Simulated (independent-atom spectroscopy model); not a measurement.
Simulated for a thin foil from relativistic binary-encounter-Bethe cross sections with tabulated yields, Coster-Kronig feeding and branching; no absorption or detector response. Only a fixed set of main lines is modelled (Kα, Kβ; from Sc Lℓ, Lη, Lα, Lβ1-4,6,15, Lγ1-3; from Gd Mα and Mβ, which are rough), and Siegbahn partners within 80 eV are merged at their weighted mean. Lines under 0.5 % are left out. Conditions: 60 keV beam, spectrum up to 20 keV.

Question: Which composition gives this spectrum?

```csv
energy (keV),relative intensity
2.377,0.80
2.422,100.0
2.525,50.7
2.696,21.4
2.834,7.8
2.906,1.8
3.001,1.4
3.144,0.53
9.419,2.2
10.731,4.2
10.839,37.1
12.480,0.55
12.691,1.7
12.976,8.0
13.024,13.3
13.211,1.8
15.248,2.8
15.709,0.52
```

In this model the signal per atom, relative to the largest, is 0.643 for the peak at 2.696, 1.00 for the peak at 2.422.

A. Bi₃Rh
B. Bi₃Rh₂
C. Bi₂Rh
D. Bi₄Rh₃

Answer: A. Assignments: 2.377 Rh Lℓ, 2.422 Bi Mα1,2, 2.525 Bi Mβ, 2.696 Rh Lα1,2, 2.834 Rh Lβ1, 2.906 Rh Lβ3,4, 3.001 Rh Lβ2,15, 3.144 Rh Lγ1, 9.419 Bi Lℓ, 10.731 Bi Lα2, 10.839 Bi Lα1, 12.480 Bi Lβ6, 12.691 Bi Lβ4, 12.976 Bi Lβ2,15, 13.024 Bi Lβ1, 13.211 Bi Lβ3, 15.248 Bi Lγ1, 15.709 Bi Lγ3. Intensity over signal per atom gives Rh 21.4/0.643 ≈ 33, Bi 100.0/1.00 ≈ 100, in the ratio 1 : 3.
